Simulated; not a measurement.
CoPtO2 (delafossite type, space group R-3m)

```xyz
4
Lattice="1.4268 0.8238 5.9680 -1.4268 0.8238 5.9680 0.0000 -1.6476 5.9680" Properties=species:S:1:pos:R:3 pbc="T T T"
Pt     0.0000     0.0000     0.0000
Co     0.0000     0.0000     8.9521
O      0.0000     0.0000     2.0115
O      0.0000     0.0000    15.8926
```

Grid over V/V₀ and (c/a)/(c/a)₀, subscript 0 meaning the relaxed cell; the conventional c axis lies along z; no internal relaxation.

These are PBE (plane waves to 420 eV, PAW, scalar-relativistic) values and carry that method's errors. k mesh 17×17×17 (Γ-centred), Fermi-Dirac smearing 0.05 eV. E stands for the smeared free energy. As the atoms are clamped, bonds stretch with the cell, which overstates energies and stresses. With partly filled bands, the response to shear is sensitive to the k mesh, so small differences along c/a are uncertain. CoPtO2 is run without spin polarisation and with no Hubbard U. CoPtO2, usually written PtCoO2, is a known metallic delafossite; the cell here was built from the delafossite prototype, not from a measured structure. CoPtO2 was relaxed with its symmetry unable to fall. Spin-orbit coupling is left out, though Pt is heavy. The zero of ΔE is the relaxed starting cell.

```csv
ΔE (meV/atom),V/V₀ = 0.960,V/V₀ = 0.980,V/V₀ = 1.000,V/V₀ = 1.020,V/V₀ = 1.040
(c/a)/(c/a)₀ = 0.960,(withheld),(withheld),16,15,(withheld)
(c/a)/(c/a)₀ = 0.980,(withheld),9,4,5,12
(c/a)/(c/a)₀ = 1.000,14,3,0,3,12
(c/a)/(c/a)₀ = 1.020,15,6,3,8,17
(c/a)/(c/a)₀ = 1.040,(withheld),14,13,18,28
```

Q: What belongs in the gaps?

A: 
- (c/a)/(c/a)₀ = 0.960, V/V₀ = 0.960: 38
- (c/a)/(c/a)₀ = 0.960, V/V₀ = 0.980: 23
- (c/a)/(c/a)₀ = 0.960, V/V₀ = 1.040: 21
- (c/a)/(c/a)₀ = 0.980, V/V₀ = 0.960: 21
- (c/a)/(c/a)₀ = 1.040, V/V₀ = 0.960: 23

(Under strain, the slope of the energy per volume gives the stress and its curvature an elastic modulus.)
